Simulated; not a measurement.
CsPbF3 (cubic perovskite)

```
CsPbF3
1.0
    4.83343     0.00000     0.00000
    0.00000     4.83343     0.00000
    0.00000     0.00000     4.83343
Cs Pb F
1 1 3
Cartesian
  2.41671   2.41671   2.41671
  0.00000   0.00000   0.00000
  0.00000   2.41671   0.00000
  2.41671   0.00000   0.00000
  0.00000   0.00000   2.41671
```

In this cell atom 1 (Cs, nearest neighbour F at 3.418 Å; its periodic images, 4.8 Å or more away, move with it) is moved by s along Cartesian x, unit vector (1.000, 0.000, 0.000); all other atoms and the cell stay fixed.

Calculation: r2SCAN (plane waves to 500 eV, PAW, scalar-relativistic). k mesh 6×6×6 (Γ-centred), Fermi-Dirac smearing 0.05 eV. The energy includes the smearing's −TS. CsPbF3 was relaxed with its symmetry unable to fall. Spin-orbit coupling is left out, though Pb is heavy. ΔE is measured from the undisplaced structure.

The scan covers s from -1.030 to 1.030 Å in 11 points.

### Question
Is the energy the same for equal positive and negative displacements?

### Answer
Even: the same for both signs. With its periodic images moving along, the atom's site symmetry in this cell is m-3m.

### Question
What is the energy change at s = 1.030 Å?

### Answer
524 meV/cell.

### Question
What force acts on the atom along the line at s = -1.030 Å?

### Answer
1.31 eV/Å.

### Question
What is the force constant k = d²E/ds² of this move at s = 0?

### Answer
0.63 eV/Å².

(A displaced cell: forces are minus the slopes of the energy, force constants its curvatures, and phonons follow from these.)
